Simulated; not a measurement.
Data:

TeMo:
```
CELL_PARAMETERS angstrom
      3.29510     0.00000     0.00000
      0.00000     3.29510     0.00000
      0.00000     0.00000     3.29510
ATOMIC_POSITIONS crystal
  Mo 0.00000 0.00000 0.00000
  Te 0.50000 0.50000 0.50000
```

This is the PBEsol-relaxed structure.

### Question
All from plane-wave PAW PBEsol, unless another level is named. Estimate the electronic character.

### Answer
metallic (no gap).

### Question
Next, the formation energy from the elements (no fitted shifts)?

### Answer
0.25 eV/atom.

### Question
Predict the density of states at the Fermi level.

### Answer
0.77 states/eV per atom (mean over ±0.08 eV).

### Question
Give the gap with spin–orbit coupling.

### Answer
none (metallic).

Space group Pm-3m (CsCl type). The start of the workflow was typed in or built on a structure type; neither database checked (COD, Materials Project) lists it. Its standing as an ambient phase is unchecked. The cell was relaxed with PBEsol under the symmetry of its start; of distortions, only those at the zone centre were tested. The run is not spin-polarised. Its formation energy is positive at this level, so the cell may be metastable or incomplete. The references are the lowest solids computed at this level, not always the standard phases. Scalar-relativistic: spin–orbit coupling is off unless named, which matters more the heavier the elements.

Potentials: the earlier of the program's two PAW sets. The files were generated under PBE; for other functionals the program regenerates the frozen cores, and for LDA and PBEsol the local potential too.
